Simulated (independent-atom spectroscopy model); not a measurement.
Calculated: angle-resolved photoelectron peak ratio of a uniform film on a substrate, with effective attenuation lengths from TPP-2M inelastic mean free paths (nominal band gaps) corrected for elastic scattering by the single-scattering albedo, Dirac-Hartree-Slater cross sections, magic-angle geometry in the dipole approximation. Angles are from the surface normal. Film Ag (9.98 g/cm³) on Si (2.33 g/cm³), photon energy 1486.7 eV, peaks Ag 3d5/2 (film) and Si 2s (substrate).

Attenuation lengths: 1.28 nm for the film peak in the film, 1.49 nm for the substrate peak in the film and 2.75 nm in the substrate.

Question: The model is R = R∞·[1 − exp(−d/(L_f cos θ))]/exp(−d/(L_s cos θ)), with L_f and L_s the lengths of the film and substrate peaks in the film, and R∞ = 5.724 the ratio of the two bulk signals. How thick is the film?

```
emission angle (°)  film/substrate ratio
                 0                  4.40
                10                  4.48
                20                  4.75
                30                  5.28
                40                  6.20
                45                  6.91
                50                  7.89
                55                  9.30
```

Answer: d = 0.78 nm. At normal emission 1 − exp(−d/L_f) = 0.455 and exp(−d/L_s) = 0.593, which gives R ≈ 4.40.
